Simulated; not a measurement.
An unnamed-code run. Input:

Unnamed-code input:
```yaml
crystal:
  lattice:
    - [4.9185193522, 0.0, 0.0]
    - [0.0, 3.2394270462, 0.0]
    - [0.0, 0.0, 5.1529527884]
  atoms:
    - { symbol: Cd, position: [0.25, 0.0, 0.1832083781] }
    - { symbol: Cd, position: [0.75, 0.0, 0.8167916219] }
    - { symbol: Mg, position: [0.25, 0.5, 0.6880237495] }
    - { symbol: Mg, position: [0.75, 0.5, 0.3119762505] }
kpoints:
  mp_grid: { grid: [8, 13, 8] }
  band_path:
    path:
      - [[0.0, 0.0, 0.0], [0.5, 0.0, 0.0], [0.5, 0.5, 0.0], [0.0, 0.5, 0.0], [0.0, 0.0, 0.0], [0.0, 0.0, 0.5], [0.5, 0.0, 0.5], [0.5, 0.5, 0.5], [0.0, 0.5, 0.5], [0.0, 0.0, 0.5]]  # Γ-X-S-Y-Γ-Z-U-R-T-Z
      - [[0.5, 0.0, 0.0], [0.5, 0.0, 0.5]]  # X-U
      - [[0.0, 0.5, 0.0], [0.0, 0.5, 0.5]]  # Y-T
      - [[0.5, 0.5, 0.0], [0.5, 0.5, 0.5]]  # S-R
    npoints: 9
basis: { xc_grid: 2 }
hamiltonian:
  xc: pbesol
  pseudopotentials: { kind: paw }
scf:
  n_extra_bands: 8
  convergence: { dr2_threshold: 0.0000000001 }
  occupations: { method: gaussian, width: 0.1 }
checkpoint: { write: metal.run }
output:
  forces: true
  stress: true
  eigenvalues: true
  cutoff_correction: 700 eV
  dos:
    e_range: [-15.0, 12.0]
    de: 0.05
    nscf_kmesh: { grid: [13, 19, 12] }
    projected: { site_lists: { cell: [Cd, Mg] } }
```

Output (shortened):

```
Pseudopotentials: kind: paw
Pseudopotential: Cd, paw, valence charge 20
Pseudopotential: Mg, paw, valence charge 10
Functional definition: PBEsol
Crystal: 4 atoms, lattice volume = 82.103 Å³
Basis set: ecut = 420 eV, 1615 PW (Γ), exchange–correlation on 72×48×72 points (8 copies of the dense FFT grid, shifted against one another)
Bands: 38, of which v1, the nominal top of the filled ones, is band 30 counted from 1 (29 counted from 0)
Symmetry: 8 space group operations
Space group: Pmma (ITA 51), of the structure as read, at distance tolerance 4.3e-5 Å
k-points: 175 of 832
PAW frozen core: Cd, regenerated for the run's functional, and the local potential with it
PAW frozen core: Mg, regenerated for the run's functional, and the local potential with it
Initial wavefunctions: pseudopotential atomic-orbital guess
Eigensolver: davidson
Functional: x = pbesol(κ = 0.804, μ = 0.12345679012345678), c = pbesol(β = 0.046)
SCF iter   1: F=—  HF=-20192.717906 eV  |F-HF|=—  |Δ(HF+E_count)|=         —  Δρ=4.33e-3  dr2=1.17e-2  ethr=1.77e-3  ⟨swp⟩=7.2  Hψ=26095  notcnv=0  defer=42
all-band conjugate gradients solve this SCF's bands
preconditioner: auto → Kerker (q_TF=auto, 2.589 Å⁻¹)
SCF iter   2: F=—  HF=-20192.714434 eV  |F-HF|=—  |Δ(HF+E_count)|=   3.47e-3  Δρ=1.25e-3  dr2=1.09e-3  ethr=1.95e-5  ⟨swp⟩=2.8  Hψ=14071  notcnv=0  defer=54
SCF iter   3: F=—  HF=-20192.714109 eV  |F-HF|=—  |Δ(HF+E_count)|=   3.24e-4  Δρ=4.41e-4  dr2=1.24e-4  ethr=1.81e-6  ⟨swp⟩=2.9  Hψ=12769  notcnv=0  defer=54
SCF iter   4: F=—  HF=-20192.714091 eV  |F-HF|=—  |Δ(HF+E_count)|=   1.79e-5  Δρ=8.35e-5  dr2=7.73e-6  ethr=2.07e-7  ⟨swp⟩=2.0  Hψ=8516  notcnv=0  defer=54
SCF iter   5: F=—  HF=-20192.714051 eV  |F-HF|=—  |Δ(HF+E_count)|=   3.98e-5  Δρ=2.67e-5  dr2=5.38e-7  ethr=1.29e-8  ⟨swp⟩=2.0  Hψ=8504  notcnv=0  defer=54
SCF iter   6: F=—  HF=-20192.714053 eV  |F-HF|=—  |Δ(HF+E_count)|=   1.75e-6  Δρ=5.72e-6  dr2=2.94e-8  ethr=8.97e-10  ⟨swp⟩=2.1  Hψ=10997  notcnv=0  defer=54
SCF iter   7: F=—  HF=-20192.714053 eV  |F-HF|=—  |Δ(HF+E_count)|=   1.48e-8  Δρ=1.68e-6  dr2=2.76e-9  ethr=4.90e-11  ⟨swp⟩=2.0  Hψ=11083  notcnv=0  defer=54
SCF iter   8: F=—  HF=-20192.714053 eV  |F-HF|=—  |Δ(HF+E_count)|=  6.48e-10  Δρ=3.24e-7  dr2=1.19e-10  ethr=4.60e-12  ⟨swp⟩=2.0  Hψ=11077  notcnv=0  defer=54
SCF iter   9: F=-20192.714053 eV  HF=-20192.714053 eV  |F-HF|=3.64e-12  |Δ(HF+E_count)|=  3.27e-11  Δρ=8.18e-8  dr2=7.04e-12  ethr=1.00e-12  ⟨swp⟩=8.4  Hψ=27789  notcnv=0
SCF 1 converged in 9 iterations: F = -20192.714053 eV  dr2 = 7.04e-12
NSCF: frozen V_eff on 112 k-points
NSCF: frozen V_eff on 490 k-points
SCF converged after 9 iterations
Free energy (F): -20192.714053 eV
Harris-Foulkes:  -20192.714053 eV  (|F-HF|=3.64e-12)
Internal energy: -20192.707657 eV  (E = F + TS)
E sigma→0 (E₀):  -20192.710855 eV
Entropy (-TS):   -0.006396 eV (-1.599 meV/atom)
Estimated correction to a cutoff of 700 eV: -0.003429 eV
Fermi energy:    11.047687 eV
--- Per-component energies (eV) ---
  E_band       = -1541.296702
  E_kinetic    = 1161.184498
  E_local      = -9476.337670  (includes V_loc(G=0)·N_el)
  E_nonlocal   = 260.788569
  E_hartree    = 4078.782112
  E_xc         = -409.988374
  E_vxc        = -518.784958  (∫ρ·V_xc dr)
  E_paw        = -8585.599259  (= ΣΔE_a)
  E_vpaw       = -1125.711517  (= ΣTr[D̂ρ^β])
  E_aug_tail   = 0.000021  (compensation charges beyond the density's cutoff)
  E_ewald      = -7222.339197
  E_core_change = 0.801644  (= ΣΔE_core)
  E_smearing   = -0.006396  (= −TS)
  E_closure    = 0.000000  (closes the sum)
  Σ components = -20192.714053   (vs F -20192.714053, Δ=0.00e0)
  [band-id]    e_kinetic+e_local+e_nonlocal+2·e_hartree+e_vxc+e_vpaw+e_augmentation_tail = -1541.296834   (vs E_band -1541.296702, Δ=-1.32e-4)
--- Forces (eV/Å), atoms counted from 1 ---
  atom   1  Cd     0.00000000     0.00000000    -0.00018989
  atom   2  Cd     0.00000000     0.00000000     0.00018989
  atom   3  Mg     0.00000000     0.00000000     0.00032277
  atom   4  Mg     0.00000000     0.00000000    -0.00032277
  max |Σ_I F_I| component: 0.00e0 eV/Å
--- Stress (GPa, compression-positive) ---
        0.003241       0.000000       0.000000
        0.000000       0.000733       0.000000
        0.000000       0.000000       0.005578
  P = ⅓ Tr σ = 0.0032 GPa (0.032 kbar)
  The stress holds the Pulay correction. Without it, at fixed plane waves, as pw.x and ABINIT print it: P = -0.0196 GPa
  The stress includes an estimate of the error left by incomplete SCF convergence (largest component 0.0001 GPa).
--- Band table (eV; the first three rows and the last of 175) ---
  k-point 0: bands = ["-91.8933", "-91.8922", "-64.8863", "-64.8850", "-52.9722", "-52.9695", "-52.9624", "-52.9593", "-52.9513", "-52.9498", "-31.8358", "-31.8313", "-31.8239", "-31.8232", "-31.8183", "-31.8165", "1.6681", "1.6948", "1.7467", "1.8926", "2.1911", "2.2340", "2.2719", "2.3569", "2.4088", "2.4796", "2.5988", "8.4584", "8.6463", "8.9426", "10.8236", "14.4034", "14.6827", "16.0109", "16.3450", "16.5721", "19.2933", "22.0991"]
  k-point 1: bands = ["-91.8933", "-91.8922", "-64.8863", "-64.8850", "-52.9721", "-52.9694", "-52.9624", "-52.9593", "-52.9513", "-52.9498", "-31.8358", "-31.8313", "-31.8240", "-31.8233", "-31.8183", "-31.8165", "1.6716", "1.7113", "1.7589", "1.8904", "2.1929", "2.2368", "2.2618", "2.3537", "2.4070", "2.4572", "2.6956", "7.2925", "9.0574", "9.6393", "11.1969", "13.6889", "14.0363", "16.6735", "16.8390", "17.1033", "19.3977", "21.2998"]
  k-point 2: bands = ["-91.8933", "-91.8922", "-64.8863", "-64.8850", "-52.9721", "-52.9694", "-52.9625", "-52.9593", "-52.9513", "-52.9498", "-31.8357", "-31.8311", "-31.8242", "-31.8234", "-31.8183", "-31.8165", "1.6817", "1.7518", "1.7917", "1.8849", "2.1973", "2.2339", "2.2440", "2.3451", "2.4003", "2.4026", "2.9857", "6.1185", "9.3913", "10.2450", "12.1882", "12.6229", "13.2914", "16.9741", "18.1558", "18.2341", "19.8066", "20.1532"]
  k-point 174: bands = ["-91.8922", "-91.8922", "-64.8848", "-64.8848", "-52.9706", "-52.9706", "-52.9620", "-52.9620", "-52.9594", "-52.9594", "-31.8332", "-31.8332", "-31.8315", "-31.8315", "-31.8215", "-31.8215", "1.6661", "1.6661", "1.9297", "1.9297", "2.1153", "2.1153", "2.1817", "2.1817", "2.6172", "2.6172", "8.6620", "8.6620", "9.1861", "9.1861", "10.0083", "10.0083", "11.7940", "11.7940", "19.8419", "19.8419", "20.4507", "20.4507"]
  band table: 38 of 38 bands, residual norms ≤ 1.0e-3 eV
```

Cost: very roughly 70 core-seconds on shared cores.

The workflow started from an entry of the Crystallography Open Database (COD). Its standing as an ambient phase is unchecked. The PBEsol relaxation kept the symmetry of its start; its stability against distortions is not shown here. Axis ratios of metals converge slowly with the k-mesh, so a and c are less sure than the volume. Scalar-relativistic: spin–orbit coupling is off unless named, which matters more the heavier the elements.

Potentials: the later of the program's two PAW sets.

The unnamed code is a plane-wave DFT program.
